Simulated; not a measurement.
K3Sb:
```
CELL_PARAMETERS angstrom
      0.00000     4.22649     4.22649
      4.22649     0.00000     4.22649
      4.22649     4.22649     0.00000
ATOMIC_POSITIONS crystal
  K  0.50000 0.50000 0.50000
  K  0.75000 0.75000 0.75000
  K  0.25000 0.25000 0.25000
  Sb 0.00000 0.00000 0.00000
```

Relaxed with r²SCAN. The unnamed program at the r²SCAN level (PAW) gives a gap of 1.34 eV.

What gap does HSE06 give on the same cell (PAW)?

1.36 eV, 0.02 eV more. The hybrid was solved on a coarser mesh and at special points; its gap is the smallest among all of these.

```csv
k,v1 r²SCAN,c1 r²SCAN,v1 HSE06,c1 HSE06
Γ,0.00,1.34,0.00,1.36
X,-0.06,1.96,___,___
L,-0.10,3.03,___,___
W,-0.25,2.42,___,___
K,-0.08,2.36,___,___
```

Top valence (v1) and lowest conduction level (c1) in eV from each method's valence maximum (which need not be a listed point): supply the withheld HSE06 values.


- X, v1 HSE06: -0.10
- X, c1 HSE06: 2.12
- L, v1 HSE06: -0.12
- L, c1 HSE06: 3.12
- K, v1 HSE06: -0.11
- K, c1 HSE06: 2.54
- W, v1 HSE06: -0.31
- W, c1 HSE06: 2.63

Cost on shared cores: the r²SCAN run (SCF on a 6×6×6 mesh, then bands and DOS) very roughly 50 core-seconds, the HSE06 run (SCF on 4×4×4, then a few points) roughly 3.0 core-minutes; the tasks are unlike.

Space group Fm-3m. The first step of the workflow began from a Materials Project structure, measured or hypothetical; the Crystallography Open Database files this formula in space group No. 225, but the cells were not matched. Its standing as an ambient phase is unchecked. The cell was relaxed with r²SCAN under the symmetry of its start; whether a distortion lowers the energy is not shown. Scalar-relativistic: spin–orbit coupling is off unless named, which matters more the heavier the elements.

Potentials: the later of the program's two PAW sets.
